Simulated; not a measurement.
Problem. Each is relaxed and computed with r²SCAN in a plane-wave PAW code. Which is the only one with a gap?
(A) SiC, rock salt
(B) SiNi, rock salt
(C) PbS, rock salt
(D) GeMo, rock salt

Solution. C, PbS, rock salt. PbS: gap 0.69 eV; SiNi: metal; GeMo: metal; SiC: metal. Constructed cells (a structure type filled with these elements, in neither database checked): SiNi, rock salt; GeMo, rock salt. Not the usual ambient phase: SiNi, rock salt; SiC, rock salt. Began spin-polarised and lost the moments: SiNi, rock salt. Unstable at this level: SiNi, rock salt; GeMo, rock salt. All cells were relaxed under the symmetry of their starts (and spin orders); stability against distortions was not tested throughout. Rows with no word on spin ran without spin polarisation. Scalar-relativistic: spin–orbit coupling is off unless named, which matters more the heavier the elements.

Potentials: the later of the program's two PAW sets.
